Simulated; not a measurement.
hypothetical La (diamond)

```xyz
2
Lattice="0.0000 3.2816 3.2816 3.2816 0.0000 3.2816 3.2816 3.2816 0.0000" Properties=species:S:1:pos:R:3 pbc="T T T"
La     4.9224     4.9224     4.9224
La     3.2816     3.2816     3.2816
```

The slice is a {100} plane (indices of the conventional cell) through the point (0.750, 0.750, 0.750) (fractional), spanned by u = [100] and v = [0 1 -1] in vectors of this cell: u (4.64 Å) and v (4.64 Å, at 90° to u). It covers one period; positions are fractions (u, v).

These are PBEsol (plane waves to 420 eV, PAW, scalar-relativistic) values and carry that method's errors. k mesh 12×12×12. Inside the PAW spheres the values are not all-electron values, and peaks at nuclei hang on which shells count as valence. La is run without spin polarisation. La was placed on the diamond prototype; in this space group it isn't among the measured cells at hand, so it is a hypothetical phase, unless it forms under other conditions; the measured ambient cells at hand have space group No. 194 or 225. La was relaxed with its symmetry unable to fall. Neighbouring La atoms are 2.84 Å apart here, closer than 0.75 of their covalent radii's sum; the method is unchecked at such short contacts.

Three fields on this plane, each scaled to ten steps between its own extremes (0 low, 9 high; the total valence density on a logarithmic scale, the potential cut 8 eV below its top; x marks points blanked near nuclei; v = 0 in the bottom row):

Map A
```
|xxxxx85433333458xxxx|
|xxxx9754333334579xxx|
|xxxx8643222223468xxx|
|xx98653222222235689x|
|88765322111112235678|
|65543221110111223455|
|44432211000001122344|
|33322110000000112233|
|33322110000000112233|
|33322100000000012233|
|33322110000000112233|
|33322110000000112233|
|44432211000001122344|
|65543221110111223455|
|88765322111112235678|
|xx98653222222235689x|
|xxxx8643222223468xxx|
|xxxx9754333334579xxx|
|xxxxx85433333458xxxx|
|xxxxx86433333468xxxx|
```

Map B
```
|xxxxx61001110016xxxx|
|xxxx9510011100159xxx|
|xxxx8310001000138xxx|
|xx98521110001112589x|
|66532111111111112356|
|11111122211122211111|
|00001122221222211000|
|00001122221222211000|
|11100112221222110011|
|11110111111111110111|
|11100112221222110011|
|00001122221222211000|
|00001122221222211000|
|11111122211122211111|
|66532111111111112356|
|xx98521110001112589x|
|xxxx8310001000138xxx|
|xxxx9510011100159xxx|
|xxxxx61001110016xxxx|
|xxxxx61001110016xxxx|
```

Map C
```
|xxxxx00234443200xxxx|
|xxxx0003455543000xxx|
|xxxx0024556554200xxx|
|xx00014566666541000x|
|00001467777777641000|
|00024677888887764200|
|22345778899988775432|
|33456788999998876543|
|44556789999999876554|
|44566789999999876654|
|44556789999999876554|
|33456788999998876543|
|22345778899988775432|
|00024677888887764200|
|00001467777777641000|
|xx00014566666541000x|
|xxxx0024556554200xxx|
|xxxx0003455543000xxx|
|xxxxx00234443200xxxx|
|xxxxx00234443200xxxx|
```

Problem. Assign the maps to these fields: electron localisation function (ELF); valence electron density; electrostatic potential energy of an electron, from the cell's mean.

Solution. A is the valence electron density; B is the electron localisation function (ELF); C is the electrostatic potential energy of an electron, from the cell's mean.
